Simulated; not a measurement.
CeP (rock salt, Fm-3m), the unnamed program at the r²SCAN level (PAW), all energies at zero smearing, with the estimated change up to a 700 eV cutoff added, with one set of potentials and settings (totals compare only within such a set). Cell of 2 atoms (1 Ce, 1 P): -7352.400 eV.

| element | reference phase | E (eV/atom) |
|---|---|---|
| Ce | Fm-3m, 1 atoms in the cell | -6589.7028 |
| P | Cmce, 4 atoms in the cell | -759.1646 |

Formation energy per atom, worked out: (-7352.400 − 1×(-6589.7028) − 1×(-759.1646))/2 = -1.766 eV/atom (-170 kJ per mol of atoms), at 0 K, without zero-point energy or fitted corrections.

The first step of the workflow began from a Materials Project structure, measured or hypothetical; the Crystallography Open Database files this formula in space group No. 225, but the cells were not matched. Its standing as an ambient phase is unchecked. Symmetry was held in the r²SCAN relaxation; its stability against distortions is not shown here. Magnetic state: ferromagnetic, chosen from 3 collinear starts compared on coarse meshes (ties went to the first, and starts can fall back to one state), not a proven ground state. The 4f shell is in the valence, and the state reached may lie above the lowest one. Other orbital occupations within this spin state were not tried. No Hubbard U is applied. The references are the lowest solids computed at this level, not always the standard phases. The Ce reference is fcc run without spin polarisation, at a small volume of 25.3 Å³ per atom, like the collapsed α phase; if a magnetic state of Ce lies lower at this level, the formation energy is less negative than printed. Spin–orbit coupling is left out wherever it is not named.

Potentials: the later of the program's two PAW sets.
